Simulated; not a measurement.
The start is a generated cell, K placed in the AFLOW prototype A_hR2_166_c (as in C). The structure is fully relaxed (lattice and positions, P = 0) with PBEsol (plane waves to 420 eV, PAW, scalar-relativistic). The first steps use a coarse 8×8×8 k-mesh.

Input geometry:
```
CELL_PARAMETERS angstrom
      2.47424     1.42851     6.74574
     -2.47424     1.42851     6.74574
      0.00000    -2.85701     6.74574
ATOMIC_POSITIONS crystal
  K  0.16667 0.16667 0.16667
  K  0.83333 0.83333 0.83333
```

### Question
By how much does the energy per atom fall from start to end?

### Answer
About 1.1 eV/atom.

### Question
How does the volume per atom move from start to end?

### Answer
-0.5 %, from 71.53 to 71.16 Å³/atom.

### Question
What band gap does the relaxed structure have at this level?

### Answer
No gap (metallic).

### Question
Give the final cell and atomic positions.

### Answer

```cif
data_K4
_chemical_formula_sum 'K4'
_space_group_name_H-M_alt 'Fm-3m'
_space_group_IT_number 225
_space_group_name_Hall '-F 4 2 3'
_cell_length_a 6.57821
_cell_length_b 6.57821
_cell_length_c 6.57821
_cell_angle_alpha 90.000
_cell_angle_beta 90.000
_cell_angle_gamma 90.000
loop_
_atom_site_label
_atom_site_type_symbol
_atom_site_symmetry_multiplicity
_atom_site_Wyckoff_symbol
_atom_site_fract_x
_atom_site_fract_y
_atom_site_fract_z
_atom_site_occupancy
K1 K 4 b 0.50000 0.50000 0.50000 1
```
(The calculation used a cell of 1 atom; values per cell refer to that cell.)

Final values are on a 12×12×12 k-mesh of the relaxed cell. The start holds a very short contact (K–K 2.86 Å). No spin polarisation in the result.

The run could not lose the symmetry of its start.

The relaxed structure has the type that K is known to take under pressure; here it was relaxed at zero pressure, from a generated start.
